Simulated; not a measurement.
The relaxed structure here is a generated cell of ZnCu2SnS4: the first start was made by a random draw of sites in a space group, and the end was not matched to a known phase here, so it may be hypothetical. Known forms of ZnCu2SnS4 include space group No. 82.

The end point of a relaxation of ZnCu$_{2}$SnS$_{4}$. Method: PBE (plane waves to 420 eV, PAW, scalar-relativistic).

```xyz
8
Lattice="-2.7071 2.7071 4.9342 2.7071 -2.7071 4.9342 2.7071 2.7071 -4.9342" Properties=species:S:1:pos:R:3 pbc="T T T"
Cu     2.7071     0.0000     0.1668
Cu     2.7071     0.0000     4.7674
S      0.0000     0.0000     4.9342
S      0.0000     0.0000     7.4403
S      0.0000     0.0000     2.4281
S      2.7071     0.0000     2.4671
Sn     0.0000     2.7071     2.4671
Zn     0.0000     0.0000     0.0000
```

Task: Determine the symmetry and give the standard cell with its independent sites.

Result: Space group I-4m2 (No. 119); a = b = 5.414 Å, c = 9.868 Å, α = β = γ = 90.00°

```csv
atom,site,symmetry,x,y,z
Cu,4f,2mm.,0.5000,0.0000,0.0169
S,2b,-4m2,0.0000,0.0000,0.5000
S,4e,2mm.,0.0000,0.0000,0.2461
S,2d,-4m2,0.5000,0.0000,0.2500
Sn,2c,-4m2,0.0000,0.5000,0.2500
Zn,2a,-4m2,0.0000,0.0000,0.0000
```

Task: Give the shortest distances between elements (the closest pairs, up to four, under 3.6 Å).

Result: Cu–S 2.30 Å; S–Zn 2.43 Å; S–S 2.51 Å; Cu–Sn 2.63 Å.

- Volume per atom = 18.08 Å³
- Density = 5.05 g/cm³
- Band gap = no gap (metallic)
- Density of states at the Fermi level = about 0.35 states/eV/atom (0.05 eV Fermi–Dirac broadening, 12×12×12 k-mesh)

No spin polarisation in the result.

The run could not lower the symmetry of its start; a shaken copy of this end point relaxes with PBE to P1 (No. 1), 0.51 eV/atom lower.
